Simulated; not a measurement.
Values for one crystal, relaxed and computed with r²SCAN (plane waves, PAW); other levels are named.

| Property | Value |
|---|---|
| Volume per atom | 26.55 Å³ |
| Electronic character | metallic (no gap) |
| Density of states at the Fermi level | 0.58 states/eV per atom (mean over ±0.08 eV) |
| Formation energy from the elements (no fitted shifts) | -0.36 eV/atom |

Q: Which of these materials gives this?
A. TbBi, rock salt
B. GdCd, CsCl type
C. SrTl2, P6_3/mmc (Sr on 2b, Tl on 4f)
D. Al2Pt, fluorite or antifluorite type

A: B, GdCd, CsCl type

Space group Pm-3m (CsCl type). The first step of the workflow began from a Materials Project structure, measured or hypothetical; the Crystallography Open Database copy checked does not list it. With Gd and Cd taken as one species the cell has the higher symmetry Im-3m, as in every CsCl-type crystal; this is no sign of site disorder. Whether it is the stable phase at ambient conditions was not checked. The cell was relaxed with r²SCAN under the symmetry of its start; whether a distortion lowers the energy is not shown. Spin order of the final state: ferromagnetic, chosen from 4 collinear starts compared on coarse meshes (ties went to the first, and starts can fall back to one state), not a proven ground state. Caveat: open 4f shells can settle in a state that is not the lowest. Other orbital occupations within this spin state were not tried. No Hubbard U is applied. The references are the lowest solids computed at this level, not always the standard phases. Scalar-relativistic: spin–orbit coupling is off unless named, which matters more the heavier the elements.

Potentials: the later of the program's two PAW sets.
